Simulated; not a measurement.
# Al₂Ni and its competing phases

Computed with DFT PBE, scalar-relativistic, plane waves, PAW. All cells share a 420 eV cutoff and Γ-centred k meshes spaced at most about 0.3 Å⁻¹ (about 0.25 or finer for metals, 2π included). No spin polarisation.

Formation energies are uncorrected and refer to the elements' standard structures at the same level.

Temperature and zero-point effects are left out.

The competitors are the elements and 7 reference phases of this chemical system (from databases or known types: Al3Ni, Al3Ni2, Al3Ni5, Al4Ni3, AlNi, AlNi2, AlNi3), relaxed at the same level; other known phases may be missing.

The candidate was reached from: Al and Ni ordered on fcc sites.

```cif
data_structure
_symmetry_space_group_name_H-M 'P-3m1'
_symmetry_Int_Tables_number 164
_cell_length_a 2.8092
_cell_length_b 2.8092
_cell_length_c 6.0961
_cell_angle_alpha 90.000
_cell_angle_beta 90.000
_cell_angle_gamma 120.000
_cell_volume 41.66
loop_
_atom_site_label
_atom_site_type_symbol
_atom_site_symmetry_multiplicity
_atom_site_Wyckoff_symbol
_atom_site_fract_x
_atom_site_fract_y
_atom_site_fract_z
_atom_site_occupancy
Al1 Al 2 d 0.33333 0.66667 0.69229 1
Ni1 Ni 1 a 0.00000 0.00000 0.00000 1
```

Problem. Where does it stand against these competitors?

Solution. Not stable. Its formation energy is -0.305 eV/atom. The lowest competing mixture at this composition is this:

| phase | space group | source | share of atoms | ΔE_f (eV/atom) |
| --- | --- | --- | --- | --- |
| Al3Ni2 | P-3m1 (No. 164) | Materials Project | 0.5556 | -0.612 |
| Al3Ni | Pnma (No. 62) | Materials Project | 0.4444 | -0.406 |

The mixture lies at -0.520 eV/atom, and the candidate lies 0.22 eV/atom above it. The candidate matches no cell in the subsets of the Crystallography Open Database and the Materials Project at hand. The margin is far too high for a likely synthesis.
